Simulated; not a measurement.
```cif
data_Rh8
_chemical_formula_sum 'Rh8'
_space_group_name_H-M_alt 'Fd-3m :1'
_space_group_IT_number 227
_space_group_name_Hall 'F 4d 2 3 -1d'
_cell_length_a 5.43271
_cell_length_b 5.43271
_cell_length_c 5.43271
_cell_angle_alpha 90.000
_cell_angle_beta 90.000
_cell_angle_gamma 90.000
loop_
_atom_site_label
_atom_site_type_symbol
_atom_site_symmetry_multiplicity
_atom_site_Wyckoff_symbol
_atom_site_fract_x
_atom_site_fract_y
_atom_site_fract_z
_atom_site_occupancy
Rh1 Rh 8 a 0.00000 0.00000 0.00000 1
```

Problem. Describe the stacking of atomic layers parallel to (111) and the surface mesh of an ideal cut.

Solution. Surface mesh 3.842 Å × 3.842 Å, angle 120.0°, area 12.78 Å². The stacking repeats (up to a lateral shift) every 3.137 Å. Layers (atoms within 0.1 Å grouped), per mesh:

```tsv
layer	height (Å)	atoms	gap to next (Å)
1	0.00	Rh	0.78
2	0.78	Rh	2.35
```

The structure was relaxed: PBEsol, not spin-polarised, no dispersion term. This is a model phase: the elements were set into a structure type, and it need not exist. By spglib and pymatgen, symprec 0.01 Å.
